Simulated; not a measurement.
In the unnamed program at the r²SCAN level (PAW), LaCl$_{3}$ in the hexagonal phase (P6_3/m; La on 2c, Cl on 6h) relaxes to a = 7.548 Å, c = 4.379 Å. Cl has 3 nearest neighbours from 2.96 Å (trigonal pyramidal). Its formation energy from the elements is -2.71 eV/atom, with no fitted shifts.

It is gapped at this level: 4.34 eV (indirect). The valence maximum lies at M and the conduction minimum on the Γ–A line, 96 % of the way from Γ (2 equivalent valleys). The screened hybrid HSE06 puts the gap at 5.76 eV. Gap from r²SCAN with spin–orbit coupling: 4.28 eV. The hole mass is 1.3, 1.5, 2.8 mₑ (principal values).

An equation-of-state fit gives a bulk modulus of 33.1 GPa. Bader charges are La +2.15, Cl -0.72 e.

The workflow started from a Materials Project entry (that database holds measured and hypothetical structures alike); the Crystallography Open Database copy checked does not list it. Its standing as an ambient phase is unchecked. The r²SCAN relaxation kept the symmetry of its start; whether a distortion lowers the energy is not shown. The references are the lowest solids computed at this level, not always the standard phases (solids in place of the gases). Scalar-relativistic: spin–orbit coupling is off unless named, which matters more the heavier the elements.

Potentials: the later of the program's two PAW sets.
